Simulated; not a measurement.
YSi₂ (space group I4_1/amd)

```cif
data_Si8Y4
_chemical_formula_sum 'Y4 Si8'
_space_group_name_H-M_alt 'I41/amd :1'
_space_group_IT_number 141
_space_group_name_Hall 'I 4bw 2bw -1bw'
_cell_length_a 3.98621
_cell_length_b 3.98621
_cell_length_c 14.47578
_cell_angle_alpha 90.000
_cell_angle_beta 90.000
_cell_angle_gamma 90.000
loop_
_atom_site_label
_atom_site_type_symbol
_atom_site_symmetry_multiplicity
_atom_site_Wyckoff_symbol
_atom_site_fract_x
_atom_site_fract_y
_atom_site_fract_z
_atom_site_occupancy
Y1 Y 4 b 0.00000 0.00000 0.50000 1
Si1 Si 8 e 0.00000 0.00000 0.08228 1
```
(The calculation used a cell of 6 atoms; values per cell refer to that cell.)

This relaxed cell (volume V₀) is scaled evenly in all directions, its shape held. The atoms relax within the cell's symmetry.

Calculation: r2SCAN (plane waves to 500 eV, PAW, scalar-relativistic). k mesh 12×12×7 (Γ-centred), Fermi-Dirac smearing 0.05 eV. The energy includes the smearing's −TS. Stress and pressure are positive under compression. With the shape held, the modulus is that of even scaling; a crystal free to change shape is softer. The relaxation of YSi2 began in C2/c and ended in this group. This structure of YSi2 comes from the Materials Project and wasn't matched to a measured cell, so whether it has been observed is unchecked; the measured ambient cells at hand have space group No. 191. YSi2 is run without spin polarisation. YSi2 was relaxed with its symmetry unable to fall. The zero of ΔE is the relaxed starting cell.

The scan covers V/V₀ from 0.940 to 1.060 in 11 points.

**Question.** What is the fitted pressure derivative B₀′?

**Answer.** 4.6.

**Question.** What bulk modulus at fixed cell shape B₀ follows from a third-order Birch-Murnaghan fit?

**Answer.** 91.6 GPa.

(Under strain, the slope of the energy per volume gives the stress and its curvature an elastic modulus.)
